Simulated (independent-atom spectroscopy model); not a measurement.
Al₂O₃: ion backscattering

Material: Al₂O₃, density 3.95 g/cm³ (nominal value). Simulated ion backscattering from a thin film (Rutherford cross sections with L'Ecuyer screening, mean atomic weights, no energy loss or resonances); ideal resolution, and atoms about as light as the ion give no peak.

Input settings:

```yaml
task: "rbs"
elements: ["Al", "O"]
counts: [2, 3]
density: 3.95   # g/cm^3
ion: "He"
ion_energy: 1.0   # MeV
scattering_angle: 160   # deg
```

Conditions: 1 MeV ⁴He ions, scattering angle 160°.

```csv
energy (keV),assignment,relative intensity,kinematic factor,cross section (b/sr)
371,O,52.5,0.3708,0.312
560,Al,100.0,0.5600,0.890
```

Problem. How do the shares of the listed intensity compare with the atomic fractions?

Solution. Al: 65.6 % of the intensity, 40.0 % of the atoms; O: 34.4 % of the intensity, 60.0 % of the atoms. The Rutherford cross section grows roughly as Z².
